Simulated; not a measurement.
A starting guess for InMo$_{3}$C:

```
CELL_PARAMETERS angstrom
      4.16360     0.00000     0.00000
      0.00000     4.16360     0.00000
      0.00000     0.00000     4.16360
ATOMIC_POSITIONS crystal
  In 0.00000 0.00000 0.00000
  Mo 0.00000 0.50000 0.50000
  Mo 0.50000 0.00000 0.50000
  Mo 0.50000 0.50000 0.00000
  C  0.50000 0.50000 0.50000
```

Problem. What pressure does PBEsol in a plane-wave PAW code find here?

Solution. 1.5 GPa.

Problem. Cell and atoms are relaxed under the start's symmetry. What changes?

Solution. The volume grows by 0.6 % and the energy changes by 0 meV/atom; space group Pm-3m. Structure at the end of this first relaxation, on a coarse k-mesh:
```
CELL_PARAMETERS angstrom
      4.17212     0.00000     0.00000
      0.00000     4.17212     0.00000
      0.00000     0.00000     4.17212
ATOMIC_POSITIONS crystal
  In 0.00000 0.00000 0.00000
  Mo 0.00000 0.50000 0.50000
  Mo 0.50000 0.00000 0.50000
  Mo 0.50000 0.50000 0.00000
  C  0.50000 0.50000 0.50000
```

The start of the workflow was typed in or built on a structure type; neither database checked (COD, Materials Project) lists it. Whether it is the stable phase at ambient conditions was not checked. The PBEsol relaxation kept the symmetry of its start; whether a distortion lowers the energy is not shown. The run is not spin-polarised.

Potentials: the earlier of the program's two PAW sets. The files were generated under PBE; for other functionals the program regenerates the frozen cores, and for LDA and PBEsol the local potential too.
